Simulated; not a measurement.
Mg3Sb2:
```cif
data_Mg3Sb2
_chemical_formula_sum 'Sb2 Mg3'
_space_group_name_H-M_alt 'P-3m1'
_space_group_IT_number 164
_space_group_name_Hall '-P 3 2"'
_cell_length_a 4.56806
_cell_length_b 4.56806
_cell_length_c 7.24331
_cell_angle_alpha 90.000
_cell_angle_beta 90.000
_cell_angle_gamma 120.000
loop_
_atom_site_label
_atom_site_type_symbol
_atom_site_symmetry_multiplicity
_atom_site_Wyckoff_symbol
_atom_site_fract_x
_atom_site_fract_y
_atom_site_fract_z
_atom_site_occupancy
Sb1 Sb 2 d 0.33333 0.66667 0.22872 1
Mg1 Mg 1 a 0.00000 0.00000 0.00000 1
Mg2 Mg 2 d 0.66667 0.33333 0.36635 1
```

Relaxed with r²SCAN.

Question: Decompose the optical modes at the zone centre into irreducible representations, and say which are infrared and Raman allowed.

Answer: Point group -3m: Γ_opt = 2A1g + 2A2u + 2Eg + 2Eu. Infrared: A2u, Eu. Raman: A1g, Eg.

Question: Assign frequencies (DFPT, DFT-r²SCAN with PAW potentials; without the LO–TO term).

Answer: Eg 78, Eu 115, A1g 122, A2u 143, A1g 220, Eu 228, Eg 246, A2u 251 cm⁻¹.

The r²SCAN relaxation kept the symmetry of its start; of distortions, only those at the zone centre were tested. Scalar-relativistic: spin–orbit coupling is off unless named, which matters more the heavier the elements.

Potentials: the later of the program's two PAW sets.
